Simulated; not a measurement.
Ti (bcc (W type)), relaxed with PBEsol (plane waves, PAW): a = b = c = 3.210 Å, α = β = γ = 90.00°.

B₀ by P(V) fit (GPa): 113

The same phase is relaxed and computed with r²SCAN+D4 in the same code. What are the cell and these values now?

a = b = c = 3.246 Å, α = β = γ = 90.00°.

* **B₀ by P(V) fit (GPa)**: 112

Not the usual ambient phase: Ti, bcc (W type). Unstable at this level: Ti, bcc (W type) with PBEsol; Ti, bcc (W type) with r²SCAN+D4. All cells were relaxed under the symmetry of their starts (and spin orders); stability against distortions was not tested throughout. Rows with no word on spin ran without spin polarisation.

Potentials: the later of the program's two PAW sets.

The program is a plane-wave DFT code.
